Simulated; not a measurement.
Crystals of one structure type (rock salt) and one family of elements, relaxed and computed with plane-wave PAW r²SCAN.

```json
[
 {"crystal": "LiF", "V (Å³/atom)": "7.94", "gap (eV)": "10.33"},
 {"crystal": "NaF", "V (Å³/atom)": "12.12", "gap (eV)": "7.28"},
 {"crystal": "KF", "V (Å³/atom)": "18.80", "gap (eV)": "6.91"},
 {"crystal": "NaI", "V (Å³/atom)": "33.71", "gap (eV)": "4.45"},
 {"crystal": "KBr", "V (Å³/atom)": "36.08", "gap (eV)": "5.07"},
 {"crystal": "RbBr", "V (Å³/atom)": "41.53", "gap (eV)": "4.89"},
 {"crystal": "KI", "V (Å³/atom)": "44.58", "gap (eV)": "?"}
]
```

Fit a straight line to E_g against V and predict the withheld value.

Least squares on the 6 shown rows: E_g = -0.143 × V + (10.068), with a scatter of 0.87. For KI this gives 3.69. The run itself gave 4.58, above the line by slightly more than the scatter.

All cells were relaxed under the symmetry of their starts (and spin orders); stability against distortions was not tested throughout. Spin–orbit coupling is left out wherever it is not named.

Potentials: the later of the program's two PAW sets.
